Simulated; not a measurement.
A run. Input:

Input:
```yaml
crystal:
  lattice:
    - [5.1419675543, 1.8382508861, 0.0]
    - [-5.1419675543, 1.8382508861, 0.0]
    - [-4.2097056076, 0.0, 7.2708898985]
  atoms:
    - { symbol: Nb, position: [0.8480795134, 0.1519204866, 0.8092233264] }
    - { symbol: Nb, position: [0.1519204866, 0.8480795134, 0.1907766736] }
    - { symbol: Sb, position: [0.5954136408, 0.4045863592, 0.8907168124] }
    - { symbol: Sb, position: [0.4045863592, 0.5954136408, 0.1092831876] }
    - { symbol: Sb, position: [0.1488628763, 0.8511371237, 0.5355585122] }
    - { symbol: Sb, position: [0.8511371237, 0.1488628763, 0.4644414878] }
kpoints:
  mp_grid: { grid: [12, 12, 6] }
  band_path:
    path:
      - [[0.0, 0.0, 0.0], [0.2926622089, 0.2926622089, 0.0]]  # Γ-C
      - [[-0.2926622089, 0.7073377911, 0.0], [-0.5, 0.5, 0.0], [0.0, 0.0, 0.0], [-0.5, 0.5, 0.5], [-0.266496842, 0.733503158, 0.5]]  # C_2-Y_2-Γ-M_2-D
      - [[0.266496842, 0.266496842, 0.5], [0.0, 0.0, 0.5], [0.0, 0.0, 0.0]]  # D_2-A-Γ
      - [[0.0, 0.5, 0.5], [0.0, 0.0, 0.0], [0.0, 0.5, 0.0]]  # L_2-Γ-V_2
    npoints: 12
hamiltonian:
  xc: r2scan
  pseudopotentials: { kind: paw }
scf:
  n_extra_bands: 12
  convergence: { dr2_threshold: 0.0000000001 }
  occupations: { method: gaussian, width: 0.05 }
checkpoint: { write: metal.run }
output:
  forces: true
  stress: true
  eigenvalues: true
  cutoff_correction: 700 eV
  dos:
    e_range: [-15.0, 12.0]
    de: 0.05
    nscf_kmesh: { grid: [18, 18, 9] }
    projected: { site_lists: { cell: [Nb, Sb] } }
```

Output (shortened):

```
Pseudopotential: Nb, paw, valence charge 13
Pseudopotential: Sb, paw, valence charge 15
Functional definition: r2SCAN
Crystal: 6 atoms, lattice volume = 137.452 Å³
Basis set: ecut = 500 eV, 3497 PW (Γ), exchange–correlation on 160×160×256 points (64 copies of the dense FFT grid, shifted against one another)
Bands: 55, of which v1, the nominal top of the filled ones, is band 43 counted from 1 (42 counted from 0)
Symmetry: 4 space group operations
Space group: C2/m (ITA 12), of the structure as read, at distance tolerance 5.2e-5 Å
k-points: 242 of 864
SCF iter   1: F=—  HF=-35125.621646 eV  |F-HF|=—  |Δ(HF+E_count)|=         —  Δρ=1.03e-2  dr2=2.37e-1  dr2_τ=3.22e-2  ethr=1.77e-3  ⟨swp⟩=6.1  Hψ=50815  notcnv=0  defer=56
preconditioner: auto → Kerker (q_TF=auto, 2.523 Å⁻¹)
SCF iter   2: F=—  HF=-35125.664956 eV  |F-HF|=—  |Δ(HF+E_count)|=   4.33e-2  Δρ=4.60e-3  dr2=1.84e-2  dr2_τ=5.83e-3  ethr=2.75e-4  ⟨swp⟩=2.0  Hψ=19388  notcnv=0  defer=1309
SCF iter   3: F=—  HF=-35125.672561 eV  |F-HF|=—  |Δ(HF+E_count)|=   7.61e-3  Δρ=2.11e-3  dr2=3.60e-3  dr2_τ=1.32e-4  ethr=2.13e-5  ⟨swp⟩=2.0  Hψ=15284  notcnv=0  defer=1309
SCF iter   4: F=—  HF=-35125.674910 eV  |F-HF|=—  |Δ(HF+E_count)|=   2.35e-3  Δρ=3.15e-4  dr2=1.70e-4  dr2_τ=3.07e-6  ethr=4.19e-6  ⟨swp⟩=2.0  Hψ=21926  notcnv=0  defer=1309
SCF iter   5: F=—  HF=-35125.674987 eV  |F-HF|=—  |Δ(HF+E_count)|=   7.69e-5  Δρ=9.09e-5  dr2=1.85e-5  dr2_τ=3.84e-7  ethr=1.98e-7  ⟨swp⟩=2.0  Hψ=15634  notcnv=0  defer=1309
SCF iter   6: F=—  HF=-35125.674995 eV  |F-HF|=—  |Δ(HF+E_count)|=   8.66e-6  Δρ=3.47e-5  dr2=2.24e-6  dr2_τ=3.94e-8  ethr=2.15e-8  ⟨swp⟩=2.0  Hψ=15632  notcnv=0  defer=1309
SCF iter   7: F=—  HF=-35125.674930 eV  |F-HF|=—  |Δ(HF+E_count)|=   6.52e-5  Δρ=9.14e-6  dr2=2.05e-7  dr2_τ=4.60e-9  ethr=2.60e-9  ⟨swp⟩=2.0  Hψ=15636  notcnv=0  defer=1309
SCF iter   8: F=—  HF=-35125.674930 eV  |F-HF|=—  |Δ(HF+E_count)|=   9.17e-8  Δρ=2.48e-6  dr2=2.00e-8  dr2_τ=3.31e-10  ethr=2.39e-10  ⟨swp⟩=2.0  Hψ=15636  notcnv=0  defer=1309
SCF iter  11: F=-35125.674930 eV  HF=-35125.674930 eV  |F-HF|=7.28e-12  |Δ(HF+E_count)|=  3.64e-11  Δρ=1.24e-7  dr2=3.86e-11  dr2_τ=2.31e-12  ethr=1.00e-12  ⟨swp⟩=9.6  Hψ=53712  notcnv=0
SCF 1 converged in 11 iterations: F = -35125.674930 eV  dr2 = 3.86e-11
NSCF: frozen V_eff on 112 k-points
NSCF: frozen V_eff on 775 k-points
WARN: pass on a band path, mesh or list of k-points …
SCF converged after 11 iterations
Free energy (F): -35125.674930 eV
Harris-Foulkes:  -35125.674930 eV  (|F-HF|=7.28e-12)
Internal energy: -35125.673944 eV  (E = F + TS)
E sigma→0 (E₀):  -35125.674437 eV
Entropy (-TS):   -0.000986 eV (-0.164 meV/atom)
Estimated correction to a cutoff of 700 eV: -0.006999 eV
Fermi energy:    13.792482 eV
--- Per-component energies (eV) ---
  E_band       = -750.658607
  E_kinetic    = 1614.692244
  E_local      = -7238.762423  (includes V_loc(G=0)·N_el)
  E_nonlocal   = 1696.972361
  E_hartree    = 3129.694158
  E_xc         = -849.725467
  E_vxc        = -884.955957  (∫ρ·V_xc dr)
  E_paw        = -24594.825698  (= ΣΔE_a)
  E_vpaw       = -2254.738416  (= ΣTr[D̂ρ^β])
  E_aug_tail   = 0.000006  (compensation charges beyond the density's cutoff)
  E_vtau       = 56.745065  (kinetic-family band-sum trace: ∫τ·v_τ [+ j·A + Jᵃ·Aᵃ] dr)
  E_ewald      = -8885.358410
  E_core_change = 1.639286  (= ΣΔE_core)
  E_smearing   = -0.000986  (= −TS)
  E_closure    = 0.000000  (closes the sum)
  Σ components = -35125.674930   (vs F -35125.674930, Δ=0.00e0)
  [band-id]    e_kinetic+e_local+e_nonlocal+2·e_hartree+e_vxc+e_vpaw+e_augmentation_tail+e_vtau = -750.658806   (vs E_band -750.658607, Δ=-1.99e-4)
--- Forces (eV/Å), atoms counted from 1 ---
  atom   1  Nb     0.00080765     0.00000000     0.00073015
  atom   2  Nb    -0.00080765     0.00000000    -0.00073015
  atom   3  Sb    -0.00055723     0.00000000     0.00092141
  atom   4  Sb     0.00055723     0.00000000    -0.00092141
  atom   5  Sb     0.00067462     0.00000000     0.00114067
  atom   6  Sb    -0.00067462     0.00000000    -0.00114067
  max |Σ_I F_I| component: 0.00e0 eV/Å
--- Stress (GPa, compression-positive) ---
        0.002236       0.000000       0.001142
        0.000000      -0.007599       0.000000
        0.001142       0.000000      -0.004991
  P = ⅓ Tr σ = -0.0035 GPa (-0.035 kbar)
--- Band table (eV; the first three rows and the last of 242) ---
  k-point 0: bands = ["-43.1182", "-43.0999", "-18.5711", "-18.5275", "-18.4993", "-18.4902", "-18.4727", "-18.3627", "-16.0817", "-16.0125", "-15.9706", "-15.9527", "-15.9166", "-15.8823", "-15.8771", "-15.8670", "-15.8638", "-15.8162", "-15.7188", …
  k-point 1: bands = ["-43.1182", "-43.1000", "-18.5720", "-18.5265", "-18.4988", "-18.4910", "-18.4732", "-18.3618", "-16.0817", "-16.0125", "-15.9707", "-15.9525", "-15.9165", "-15.8823", "-15.8771", "-15.8666", "-15.8637", "-15.8162", "-15.7192", …
  k-point 2: bands = ["-43.1181", "-43.1000", "-18.5739", "-18.5242", "-18.4977", "-18.4928", "-18.4744", "-18.3602", "-16.0816", "-16.0126", "-15.9710", "-15.9522", "-15.9164", "-15.8823", "-15.8771", "-15.8658", "-15.8635", "-15.8160", "-15.7201", …
  k-point 241: bands = ["-43.1181", "-43.0999", "-18.5722", "-18.5281", "-18.4964", "-18.4961", "-18.4713", "-18.3633", "-16.1155", "-16.0791", "-15.9644", "-15.9101", "-15.8891", "-15.8862", "-15.8640", "-15.8619", "-15.8330", "-15.8316", "-15.7322", …
```

Cost: around 8 core-minutes (rough) on shared cores.

The workflow started from a Materials Project entry (that database holds measured and hypothetical structures alike); the Crystallography Open Database files this formula in space group No. 12, but the cells were not matched. Whether it is the stable phase at ambient conditions was not checked. The cell was relaxed with r²SCAN under the symmetry of its start; its stability against distortions is not shown here. No spin polarisation was allowed. Spin–orbit coupling is left out wherever it is not named.

Potentials: the later of the program's two PAW sets.

The program is a plane-wave DFT code.
